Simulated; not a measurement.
Here is the system:

BeS:
```yaml
crystal:
  lattice:
    - [0.00000, 2.30404, 2.30404]
    - [2.30404, 0.00000, 2.30404]
    - [2.30404, 2.30404, 0.00000]
  atoms:
    - { symbol: S, position: [0.00000, 0.00000, 0.00000] }
    - { symbol: Be, position: [0.50000, 0.50000, 0.50000] }
```

This is the HSE06-relaxed structure.

Question: All from the unnamed program at the HSE06 level (PAW), unless another level is named. Predict the smallest direct gap on the standard path.

Answer: 5.30 eV.

Question: Predict the band gap.

Answer: 1.74 eV (indirect).

Question: What about the valence-band maximum?

Answer: on the K–Γ line, roughly 60 % of the way from K (the line was sampled only at every fifth of its length).

Space group Fm-3m (rock salt). A made-up cell: these elements were put on the sites of a structure type; neither database checked (COD, Materials Project) lists it. COD files the formula under space group No. 216, so this cell is another polymorph or a model. Its standing as an ambient phase is unchecked. Symmetry was held in the HSE06 relaxation; whether a distortion lowers the energy is not shown. The hybrid was solved on a coarse mesh, the path and, where they were found, the r²SCAN edge points; its band edges are the extreme levels among these.

Potentials: the later of the program's two PAW sets.
